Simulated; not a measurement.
### Question
GeRh2 in space group Pnma (No. 62; Ge on 4c, Rh on 4c, Rh on 4c) is relaxed with PBEsol (plane waves, PAW). What lattice parameters of the conventional cell result?

### Answer
a = 5.417 Å, b = 4.002 Å, c = 7.577 Å.

### Question
Give the free coordinates with the occupied sites.

### Answer
In one choice of origin and axes:

```csv
atom,site,symmetry,x,y,z
Ge,4c,.m.,0.2099,0.2500,0.1040
Rh,4c,.m.,0.0307,0.2500,0.7933
Rh,4c,.m.,0.1634,0.2500,0.4307
```

### Question
Is it a metal or does it have a gap at this level?

### Answer
No gap at this level.

The workflow started from an entry of the Crystallography Open Database (COD). Whether it is the stable phase at ambient conditions was not checked. The cell was relaxed with PBEsol under the symmetry of its start; its stability against distortions is not shown here. The run is not spin-polarised. Scalar-relativistic: spin–orbit coupling is off unless named, which matters more the heavier the elements.

Potentials: the later of the program's two PAW sets.
